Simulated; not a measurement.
The relaxed structure here is a generated cell of Hf3N4: the first start was made by a random draw of sites in a space group, and the end was not matched to a known phase here, so it may be hypothetical.

One stationary structure of Hf$_{3}$N$_{4}$. Space group I4/mmm (No. 139). Method: PBEsol (plane waves to 420 eV, PAW, scalar-relativistic).

```cif
data_Hf3N4
_chemical_formula_sum 'Hf3 N4'
_space_group_name_H-M_alt 'P 1'
_space_group_IT_number 1
_cell_length_a 5.62669
_cell_length_b 5.62669
_cell_length_c 5.62669
_cell_angle_alpha 123.131
_cell_angle_beta 123.131
_cell_angle_gamma 84.657
loop_
_space_group_symop_operation_xyz
  'x, y, z'
loop_
_atom_site_label
_atom_site_type_symbol
_atom_site_fract_x
_atom_site_fract_y
_atom_site_fract_z
_atom_site_occupancy
Hf1 Hf 0.16384 0.16384 0.00000 1
Hf2 Hf 0.83616 0.83616 0.00000 1
Hf3 Hf 0.50000 0.50000 0.00000 1
N1 N 0.50000 0.50000 0.50000 1
N2 N 0.00000 0.00000 0.50000 1
N3 N 0.50000 0.00000 0.00000 1
N4 N 0.00000 0.50000 0.00000 1
```

```json
{
  "volume_per_atom": "17.06 Å³",
  "density": "8.22 g/cm³",
  "band_gap": "zero (metallic)",
  "Density of states at the Fermi level": "about 0.64 states/eV/atom (0.05 eV Fermi–Dirac broadening, 12×12×12 k-mesh)",
  "shortest_distances": "Hf–N 2.03 Å; N–N 2.68 Å; Hf–Hf 2.73 Å",
  "k-mesh": "12×12×12"
}
```

Band energies at high-symmetry points (eV from the Fermi level; labels of this space group; no spin-orbit coupling), from −5 eV up to 3.4 eV:

| point | energies |
|---|---|
| Γ | -4.53 -4.11 -4.03 -4.03 -3.65 -3.44 -2.04 -1.50 -1.50 -0.51 -0.35 0.12 0.12 0.16 1.11 1.48 1.51 1.51 2.84 3.39 |
| X | -4.38 -4.01 -3.93 -3.85 -3.84 -2.23 -2.13 -1.97 -1.45 -1.30 -1.24 -0.91 -0.84 0.39 0.66 1.36 1.76 2.79 |
| P | -4.17 -4.04 -3.92 -3.92 -3.55 -2.75 -2.12 -2.10 -1.38 -1.38 -1.08 -1.08 -0.36 0.44 1.39 1.44 1.44 2.50 2.79 2.79 3.30 |
| N | -4.91 -3.94 -3.43 -3.42 -3.06 -2.88 -2.71 -2.52 -2.45 -1.85 -0.49 -0.16 0.39 0.54 1.07 1.20 1.28 3.03 3.42 |
| M | -4.98 -4.92 -4.15 -4.15 -4.00 -1.57 -1.22 -1.22 -0.97 0.30 0.30 0.95 0.95 1.23 1.46 2.98 3.04 |
| S | -4.47 -4.16 -4.10 -3.68 -3.53 -2.26 -1.91 -1.54 -1.16 -0.96 0.27 0.87 0.97 1.51 1.79 2.59 2.76 2.94 3.41 |
| S0 | -4.47 -4.16 -4.10 -3.68 -3.53 -2.26 -1.91 -1.54 -1.16 -0.96 0.27 0.87 0.97 1.51 1.79 2.59 2.76 2.94 3.41 |
| R | -4.96 -4.46 -3.99 -3.77 -3.50 -2.78 -2.58 -2.47 -1.56 -0.87 -0.70 -0.66 0.23 0.46 1.15 1.50 2.27 2.81 |

No spin polarisation in the result.

The run could not lower the symmetry of its start; a shaken copy of this end point relaxes with PBEsol to Amm2 (No. 38), 2.02 eV/atom lower.
